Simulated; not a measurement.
The start is a relaxed Na2S cell with one Na and one S atom exchanged in a cell of 6 atoms. Cell shape, volume and atoms are optimised at zero target pressure with PBE (plane waves to 420 eV, PAW, scalar-relativistic). First-step values are on the input's coarse k-mesh.

Input (later rounds restart from its end on a renewed k-mesh):
Input:
```yaml
crystal:
  lattice:
    - [0, 6.5672504108, 6.5672504108]
    - [3.2836252054, 0, 3.2836252054]
    - [3.2836252054, 3.2836252054, 0]
  atoms:
    - { symbol: S, position: [0.125, 0.25, 0.25] }
    - { symbol: Na, position: [0.625, 0.25, 0.25] }
    - { symbol: Na, position: [0.375, 0.75, 0.75] }
    - { symbol: Na, position: [0.875, 0.75, 0.75] }
    - { symbol: S, position: [0, 0, 0] }
    - { symbol: Na, position: [0.5, 0, 0] }
basis: { ecutwfc: 420, ecutrho_ratio: 4, xc_grid: 2, fft_grid_basis: typed }
kpoints: { mp_grid: { grid: [3, 6, 6] } }
hamiltonian:
  xc: pbe
  dispersion: none
  pseudopotentials: { kind: paw }
scf: { occupations: { method: fermi_dirac, width: 0.05 } }
relax: { f_tol: 0.01, max_steps: 100, cell: { stress_tol: 0.02 } }
output: { forces: true, stress: true }
```

```json
{
  "initial_pressure": "+3.9 GPa (positive: the cell is compressed)",
  "largest_initial_force": "1.48 eV/Å, on Na3 (atoms numbered as listed)",
  "energy_released": "1.06 eV/atom",
  "volume_change": "-1.5 %, from 23.60 to 23.25 Å³/atom",
  "relative_to_the_parent": "It does not go back: it is caught in R3m (No. 160), 0.146 eV/atom above the parent",
  "Shortest distances (start → end)": "The closest pairs of elements (up to four, under 3.6 Å), start → end: Na–Na 2.84 → 2.58 Å; Na–S 2.84 → 2.77 Å; S–S 2.84 → 4.50 Å",
  "optimiser_moves": "16"
}
```

Relaxed structure:

Space group R3m, hexagonal axes (No. 160); a = b = 4.5006 Å, c = 23.8537 Å, α = β = 90.00°, γ = 120.00°

```
atom  site  symmetry       x       y       z
----  ----  --------  ------  ------  ------
S       3a        3m  0.0000  0.0000  0.5592
Na      3a        3m  0.0000  0.0000  0.1776
Na      3a        3m  0.0000  0.0000  0.9332
Na      3a        3m  0.0000  0.0000  0.3332
S       3a        3m  0.0000  0.0000  0.0556
Na      3a        3m  0.0000  0.0000  0.4412
```
(The calculation used a cell of 6 atoms; values per cell refer to that cell.)

Final values are on a 9×9×9 k-mesh of the relaxed cell. No spin polarisation in the result.

The run could not lose the symmetry of its start.

The runs began from a structure in Materials Project; this end point is another cell, not compared with measured phases.
